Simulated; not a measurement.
Data:

AlCo:
```
CELL_PARAMETERS angstrom
      1.35594     0.78285     7.77768
     -1.35594     0.78285     7.77768
      0.00000    -1.56571     7.77768
ATOMIC_POSITIONS crystal
  Al 0.25000 0.25000 0.25000
  Co 0.50000 0.50000 0.50000
  Al 0.75000 0.75000 0.75000
  Co 0.00000 0.00000 0.00000
```
The run is spin-polarised.

This is the PBE-relaxed structure.

Question: All from PBE in a plane-wave PAW code, unless another level is named. Predict the magnetic order.

Answer: antiferromagnetic.

Space group R-3m. The cell is a constructed one: a structure type filled with these elements; neither database checked (COD, Materials Project) lists it. Its standing as an ambient phase is unchecked. The cell was relaxed with PBE under the symmetry of its start, as lowered by the spin order; its stability against distortions is not shown here. Spin order of the final state: antiferromagnetic, chosen from 4 collinear starts compared on coarse meshes (ties went to the first, and starts can fall back to one state), not a proven ground state.

Potentials: the later of the program's two PAW sets.
